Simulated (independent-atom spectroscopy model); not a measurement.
Calculated for a thin film: kinematic factor at the mean atomic weight, Rutherford cross section in the laboratory frame with L'Ecuyer screening, area = atoms × cross section. Energy loss, isotope splitting and nuclear resonances are left out, resolution is ideal, and atoms about as light as the ion give no peak. Conditions: 1.5 MeV ⁴He ions, scattering angle 170°.

Question: Which composition gives this spectrum?

```
energy (keV)  relative intensity
         320                0.40
        1144               100.0
        1205                43.6
```

In this model the signal per atom, relative to the largest, is 0.0185 for the peak at 320, 0.764 for the peak at 1144, 1.00 for the peak at 1205.

A. Ni₈Ge₂B₃
B. Ni₆Ge₂B
C. Ni₂₁Ge₂B₆
D. Ni₁₂Ge₂B₃

Answer: B. Assignments: 320 B, 1144 Ni, 1205 Ge. Intensity over signal per atom gives B 0.40/0.0185 ≈ 22, Ni 100.0/0.764 ≈ 130, Ge 43.6/1.00 ≈ 44, in the ratio 1 : 6 : 2.
